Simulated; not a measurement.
Here is the system:

InP:
Space group P6₃mc (No. 186); a = 4.1727 Å, b = 4.1727 Å, c = 13.6644 Å, α = 90.00°, β = 90.00°, γ = 120.00°

```
atom  site  symmetry       x       y       z
----  ----  --------  ------  ------  ------
In      2b       3m.  0.6667  0.3333  0.0000
P       2b       3m.  0.6667  0.3333  0.1877
In      2a       3m.  0.0000  0.0000  0.2501
P       2a       3m.  0.0000  0.0000  0.4372
```

This is the r²SCAN-relaxed structure.

Q: All from DFT-r²SCAN with PAW potentials, unless another level is named. Give the Bader charges.

A: In +0.97 to +0.98, P -0.98 to -0.97 e.

Space group P6_3mc. The start of the workflow was typed in or built on a structure type; the Crystallography Open Database copy checked does not list it. It is not the phase usual at ambient conditions (space group No. 216). The cell was relaxed with r²SCAN under the symmetry of its start; its stability against distortions is not shown here.

Potentials: the later of the program's two PAW sets.
